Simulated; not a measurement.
**Question.** YAl$_{2}$Si$_{2}$ in space group P-3m1 (No. 164; Y on 1a, Al on 2d, Si on 2d) is relaxed with PBE (plane waves, PAW). What lattice parameters of the conventional cell result?

**Answer.** a = 4.210 Å, c = 6.562 Å.

**Question.** Give the free coordinates with the occupied sites.

**Answer.** In one choice of origin and axes:

```json
[
 {"atom": "Y", "site": "1a", "symmetry": "-3m.", "x": "0.0000", "y": "0.0000", "z": "0.0000"},
 {"atom": "Al", "site": "2d", "symmetry": "3m.", "x": "0.6667", "y": "0.3333", "z": "0.3549"},
 {"atom": "Si", "site": "2d", "symmetry": "3m.", "x": "0.3333", "y": "0.6667", "z": "0.2600"}
]
```

**Question.** Is it a metal or does it have a gap at this level?

**Answer.** No gap at this level.

The workflow started from a Materials Project entry (that database holds measured and hypothetical structures alike); the Crystallography Open Database files this formula in space group No. 164, but the cells were not matched. Its standing as an ambient phase is unchecked. The cell was relaxed with PBE under the symmetry of its start; whether a distortion lowers the energy is not shown. The run is not spin-polarised. Spin–orbit coupling is left out wherever it is not named.

Potentials: the earlier of the program's two PAW sets.
